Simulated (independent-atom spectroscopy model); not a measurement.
Ion backscattering of LiSmSn₂

Material: LiSmSn₂, density 6.745 g/cm³ (from a DFT-relaxed cell). Simulated ion backscattering from a thin film (Rutherford cross sections with L'Ecuyer screening, mean atomic weights, no energy loss or resonances); ideal resolution, and atoms about as light as the ion give no peak.

Input settings:

```yaml
task: "rbs"
elements: ["Li", "Sm", "Sn"]
counts: [1, 1, 2]
density: 6.745   # g/cm^3
ion: "He"
ion_energy: 1.5   # MeV
scattering_angle: 165   # deg
```

Conditions: 1.5 MeV ⁴He ions, scattering angle 165°.

```
energy (keV)  assignment  relative intensity  kinematic factor  cross section (b/sr)
         112          Li               0.083            0.0750               0.00977
        1314          Sn               100.0            0.8758                  5.87
        1351          Sm                76.6            0.9006                  9.00
```

Question: How do the shares of the listed intensity compare with the atomic fractions?

Answer: Sn: 56.6 % of the intensity, 50.0 % of the atoms; Sm: 43.4 % of the intensity, 25.0 % of the atoms; Li: 0.0 % of the intensity, 25.0 % of the atoms. The Rutherford cross section grows roughly as Z².
